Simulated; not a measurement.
A run. Input:

Input:
```yaml
crystal:
  lattice:
    - [2.4381374659, 1.4076593223, 4.1664720823]
    - [-2.4381374659, 1.4076593223, 4.1664720823]
    - [0.0, -2.8153186446, 4.1664720823]
  atoms:
    - { symbol: B, position: [0.0106196191, 0.6538196473, 0.0106196191] }
    - { symbol: B, position: [0.9893803809, 0.3461803527, 0.9893803809] }
    - { symbol: B, position: [0.0106196191, 0.0106196191, 0.6538196473] }
    - { symbol: B, position: [0.9893803809, 0.9893803809, 0.3461803527] }
    - { symbol: B, position: [0.6538196473, 0.0106196191, 0.0106196191] }
    - { symbol: B, position: [0.3461803527, 0.9893803809, 0.9893803809] }
    - { symbol: B, position: [0.22158779, 0.6298070677, 0.22158779] }
    - { symbol: B, position: [0.77841221, 0.3701929323, 0.77841221] }
    - { symbol: B, position: [0.22158779, 0.22158779, 0.6298070677] }
    - { symbol: B, position: [0.77841221, 0.77841221, 0.3701929323] }
    - { symbol: B, position: [0.6298070677, 0.22158779, 0.22158779] }
    - { symbol: B, position: [0.3701929323, 0.77841221, 0.77841221] }
kpoints:
  mp_grid: { grid: [7, 7, 7] }
basis: { xc_grid: 2 }
hamiltonian:
  xc: pbesol
  pseudopotentials: { paw: { folder: ./paw }, kind: paw }
scf:
  occupations: { method: gaussian, width: 0.01 }
relax:
  f_tol: 0.01
  max_steps: 60
  cell: { stress_tol: 0.03 }
output: { eigenvalues: true }
```

Output (shortened):

```
Pseudopotential: B, paw, valence charge 3
Functional definition: PBEsol
Crystal: 12 atoms, lattice volume = 85.798 Å³
Basis set: ecut = 420 eV, 1693 PW (Γ), exchange–correlation on 72×72×72 points (8 copies of the dense FFT grid, shifted against one another)
Bands: 30, of which v1, the nominal top of the filled ones, is band 18 counted from 1 (17 counted from 0)
Symmetry: 12 space group operations
Space group: R-3m (ITA 166), of the structure as read, at distance tolerance 4.4e-5 Å
k-points: 44 of 343
SCF iter   1: F=—  HF=-1836.365921 eV  |F-HF|=—  |Δ(HF+E_count)|=         —  Δρ=9.47e-2  dr2=1.18e1  ethr=3.10e-3  ⟨swp⟩=6.7  Hψ=6520  notcnv=0  defer=79
preconditioner: auto → none
SCF iter   2: F=—  HF=-1832.425137 eV  |F-HF|=—  |Δ(HF+E_count)|=    3.94e0  Δρ=3.51e-2  dr2=1.24e0  ethr=3.10e-3  ⟨swp⟩=3.2  Hψ=3006  notcnv=0  defer=270
SCF iter   3: F=—  HF=-1832.085728 eV  |F-HF|=—  |Δ(HF+E_count)|=   3.39e-1  Δρ=1.44e-2  dr2=2.01e-1  ethr=3.10e-3  ⟨swp⟩=3.4  Hψ=2655  notcnv=0  defer=274
SCF iter   4: F=—  HF=-1832.036855 eV  |F-HF|=—  |Δ(HF+E_count)|=   4.89e-2  Δρ=3.19e-3  dr2=1.32e-2  ethr=5.59e-4  ⟨swp⟩=2.6  Hψ=1918  notcnv=0  defer=274
SCF iter   5: F=—  HF=-1832.033903 eV  |F-HF|=—  |Δ(HF+E_count)|=   2.95e-3  Δρ=9.16e-4  dr2=3.59e-4  ethr=3.66e-5  ⟨swp⟩=2.4  Hψ=2303  notcnv=0  defer=274
SCF iter   6: F=—  HF=-1832.034042 eV  |F-HF|=—  |Δ(HF+E_count)|=   1.39e-4  Δρ=9.92e-5  dr2=3.62e-6  ethr=9.96e-7  ⟨swp⟩=2.3  Hψ=2050  notcnv=0  defer=274
SCF iter   7: F=—  HF=-1832.034050 eV  |F-HF|=—  |Δ(HF+E_count)|=   7.83e-6  Δρ=1.54e-5  dr2=7.43e-8  ethr=2.78e-10  ⟨swp⟩=11.3  Hψ=8517  notcnv=0
SCF iter   8: F=-1832.034050 eV  HF=-1832.034050 eV  |F-HF|=1.17e-9  |Δ(HF+E_count)|=   1.21e-7  Δρ=1.73e-6  dr2=1.03e-9  ethr=2.06e-10  ⟨swp⟩=2.9  Hψ=4327  notcnv=0
SCF 1 converged in 8 iterations: F = -1832.034050 eV  dr2 = 1.03e-9
relax step   1: F+E_penalty+E_count = -1832.03405044 eV  Δ(F+E_penalty+E_count) = +0.000e0 eV  max|allowed force component| = 1.844e-3 eV/Å  Δτ_max = 0.0000 Å  P = -0.025 GPa  Ω = 85.798 Å³  (8 SCF iters, dr2 threshold 1.00e-7 eV, accepted)
Crystal: 12 atoms, lattice volume = 85.792 Å³
iter 1 solved again at ethr=7.20e-10 eV; its pass at ethr=3.10e-3 eV (dr2=2.59e-7 eV) is discarded
SCF iter   1: F=—  HF=-1832.034057 eV  |F-HF|=—  |Δ(HF+E_count)|=         —  Δρ=1.29e-5  dr2=2.64e-7  ethr=7.20e-10  ⟨swp⟩=2.2  Hψ=4812  notcnv=0
preconditioner: auto → none
SCF iter   2: F=—  HF=-1832.034059 eV  |F-HF|=—  |Δ(HF+E_count)|=   1.57e-6  Δρ=5.19e-6  dr2=4.51e-8  ethr=7.20e-10  ⟨swp⟩=2.0  Hψ=1909  notcnv=0
SCF iter   3: F=—  HF=-1832.034059 eV  |F-HF|=—  |Δ(HF+E_count)|=   1.15e-8  Δρ=2.29e-6  dr2=4.47e-9  ethr=1.25e-10  ⟨swp⟩=2.2  Hψ=1854  notcnv=0
SCF iter   4: F=-1832.034059 eV  HF=-1832.034059 eV  |F-HF|=1.61e-11  |Δ(HF+E_count)|=  3.94e-10  Δρ=5.31e-7  dr2=2.62e-10  ethr=8.34e-12  ⟨swp⟩=4.2  Hψ=3940  notcnv=0
SCF 2 converged in 4 iterations: F = -1832.034059 eV  dr2 = 2.62e-10
relax step   2: F+E_penalty+E_count = -1832.03405890 eV  Δ(F+E_penalty+E_count) = -8.466e-6 eV  max|allowed force component| = 1.073e-3 eV/Å  Δτ_max = 0.0000 Å  P = -0.012 GPa  Ω = 85.792 Å³  energy of the carried Pulay correction = +7.441e-6 eV  (4 SCF …
Crystal: 12 atoms, lattice volume = 85.792 Å³
iter 1 solved again at ethr=6.18e-7 eV; its pass at ethr=3.10e-3 eV (dr2=2.22e-4 eV) is discarded
SCF iter   1: F=—  HF=-1832.034053 eV  |F-HF|=—  |Δ(HF+E_count)|=         —  Δρ=6.59e-7  dr2=1.49e-10  ethr=6.18e-7  ⟨swp⟩=4.2  Hψ=10719  notcnv=0
preconditioner: auto → none
SCF iter   2: F=—  HF=-1832.034054 eV  |F-HF|=—  |Δ(HF+E_count)|=   1.37e-6  Δρ=4.53e-7  dr2=1.44e-10  ethr=1.00e-12  ⟨swp⟩=3.9  Hψ=3181  notcnv=0
SCF iter   3: F=-1832.034054 eV  HF=-1832.034054 eV  |F-HF|=4.55e-12  |Δ(HF+E_count)|=  2.96e-11  Δρ=2.03e-7  dr2=2.26e-11  ethr=1.00e-12  ⟨swp⟩=3.2  Hψ=4601  notcnv=0
SCF 3 converged in 3 iterations: F = -1832.034054 eV  dr2 = 2.26e-11
relax step   3: F+E_penalty+E_count = -1832.03405415 eV  Δ(F+E_penalty+E_count) = +4.757e-6 eV  max|allowed force component| = 1.068e-3 eV/Å  Δτ_max = 0.0000 Å  P = -0.012 GPa  Ω = 85.792 Å³  stress off target by 1.44e-2 GPa  SCF on the basis re-selected at …
basis re-selected at this cell: Δ(F+E_penalty+E_count) = +4.757e-6 eV, ΔP =  0.000 GPa vs the last step
the relaxation is at rest under the 12 symmetry operations that the run kept from its start: a minimum is not shown …
SCF converged after 3 iterations
Stability not checked: this state was not tested for a lower state beside it, because too few of the mixer's solves of this state at the end of the SCF gave a …
Free energy (F): -1832.034054 eV
Harris-Foulkes:  -1832.034054 eV  (|F-HF|=4.55e-12)
Internal energy: -1832.034054 eV  (E = F + TS)
E sigma→0 (E₀):  -1832.034054 eV
Fermi energy:    9.891968 eV
--- Per-component energies (eV) ---
  E_band       = 95.115135
  E_kinetic    = 604.687504
  E_local      = -325.281272  (includes V_loc(G=0)·N_el)
  E_nonlocal   = 94.086123
  E_hartree    = 109.801005
  E_xc         = -394.801962
  E_vxc        = -466.510837  (∫ρ·V_xc dr)
  E_paw        = -900.612358  (= ΣΔE_a)
  E_vpaw       = -31.468475  (= ΣTr[D̂ρ^β])
  E_aug_tail   = 0.000081  (compensation charges beyond the density's cutoff)
  E_ewald      = -1020.089707
  E_core_change = 0.176531  (= ΣΔE_core)
  E_smearing   =  0.000000  (= −TS)
  E_closure    =  0.000000  (closes the sum)
  Σ components = -1832.034054   (vs F -1832.034054, Δ=0.00e0)
  [band-id]    e_kinetic+e_local+e_nonlocal+2·e_hartree+e_vxc+e_vpaw+e_augmentation_tail = 95.115134   (vs E_band 95.115135, Δ=-7.95e-7)
--- Forces (eV/Å), atoms counted from 1 ---
  atom   1  B     -0.00092486     0.00053397    -0.00007107
  atom   2  B      0.00092486    -0.00053397     0.00007107
  atom   3  B      0.00000000    -0.00106794    -0.00007107
  atom   4  B      0.00000000     0.00106794     0.00007107
  atom   5  B      0.00092486     0.00053397    -0.00007107
  atom   6  B     -0.00092486    -0.00053397     0.00007107
  atom   7  B      0.00026645    -0.00015383     0.00007131
  atom   8  B     -0.00026645     0.00015383    -0.00007131
  atom   9  B      0.00000000     0.00030767     0.00007131
  atom  10  B      0.00000000    -0.00030767    -0.00007131
  atom  11  B     -0.00026645    -0.00015383     0.00007131
  atom  12  B      0.00026645     0.00015383    -0.00007131
  max |Σ_I F_I| component: 4.86e-17 eV/Å
--- Stress (GPa, compression-positive) ---
       -0.014394       0.000000       0.000000
        0.000000      -0.014394       0.000000
        0.000000       0.000000      -0.007423
  P = ⅓ Tr σ = -0.0121 GPa (-0.121 kbar)
--- Band table (eV; the first three rows and the last of 44) ---
  k-point 0: bands = ["-7.1019", "-1.2841", "-1.0273", "-1.0273", "-0.0648", "0.6258", "0.6258", "0.9171", "2.5440", "2.8069", "2.8069", "3.5499", "4.6596", "4.6596", "7.7542", "8.3731", "8.3731", "8.8684", "10.5722", "13.7715", "13.7715", "13.9220", …
  k-point 1: bands = ["-6.9855", "-2.0003", "-1.3477", "-1.2270", "0.1665", "0.7765", "1.0551", "1.3085", "2.3448", "2.4448", "3.2727", "4.0278", "4.7486", "5.2435", "7.5868", "8.0404", "8.0710", "8.5365", "10.7530", "12.8241", "13.2389", "14.5146", …
  k-point 2: bands = ["-6.6619", "-3.2174", "-1.5231", "-1.4677", "-0.2106", "0.9054", "1.8064", "2.1695", "2.2274", "2.6074", "3.7118", "4.7730", "5.6112", "6.2378", "6.7124", "6.7433", "7.4334", "8.5777", "11.2142", "12.5662", "13.1150", "13.8871", …
  k-point 43: bands = ["-6.4467", "-3.4518", "-2.2167", "-1.4358", "-0.2469", "0.7097", "0.8388", "2.9398", "3.2313", "3.2329", "3.9122", "5.3622", "6.1545", "6.1944", "6.3829", "6.9802", "7.3457", "8.4968", "11.7123", "12.0471", "12.4075", "13.5588", …
--- Relaxed structure (2 steps of the walk, 2 accepted, 1 SCFs on fresh bases) ---
  F+E_penalty+E_count = -1832.03405415 eV   max|allowed force component| = 1.068e-3 eV/Å   (the final SCF, on the basis selected at the relaxed cell)
  cell:  # Å, volume = 85.7925 Å³
    - [2.4381218753994296, 1.4076503210789757, 4.166272114646924]
    - [-2.4381218753994296, 1.4076503210789757, 4.166272114646924]
    - [0.0, -2.815300642157952, 4.166272114646924]
  atoms:
    - { symbol: B, position: [0.01061591872846318, 0.6538248424938837, 0.01061591872846318] }
    - { symbol: B, position: [0.9893840812715369, 0.3461751575061163, 0.9893840812715369] }
    - { symbol: B, position: [0.010615918728463153, 0.010615918728463153, 0.6538248424938836] }
    - { symbol: B, position: [0.9893840812715369, 0.9893840812715369, 0.3461751575061164] }
    - { symbol: B, position: [0.6538248424938837, 0.01061591872846318, 0.01061591872846318] }
    - { symbol: B, position: [0.3461751575061163, 0.9893840812715369, 0.9893840812715369] }
    - { symbol: B, position: [0.22159250541956788, 0.629800447351285, 0.2215925054195679] }
    - { symbol: B, position: [0.778407494580432, 0.37019955264871474, 0.778407494580432] }
    - { symbol: B, position: [0.2215925054195679, 0.2215925054195679, 0.629800447351285] }
    - { symbol: B, position: [0.778407494580432, 0.778407494580432, 0.37019955264871485] }
    - { symbol: B, position: [0.629800447351285, 0.22159250541956788, 0.2215925054195679] }
    - { symbol: B, position: [0.37019955264871474, 0.778407494580432, 0.778407494580432] }
```

Cost: very roughly 17 core-seconds on shared cores.

The cell was relaxed with PBEsol under the symmetry of its start.

Potentials: the earlier of the program's two PAW sets. The files were generated under PBE; for other functionals the program regenerates the frozen cores, and for LDA and PBEsol the local potential too.

The program is a plane-wave DFT code.
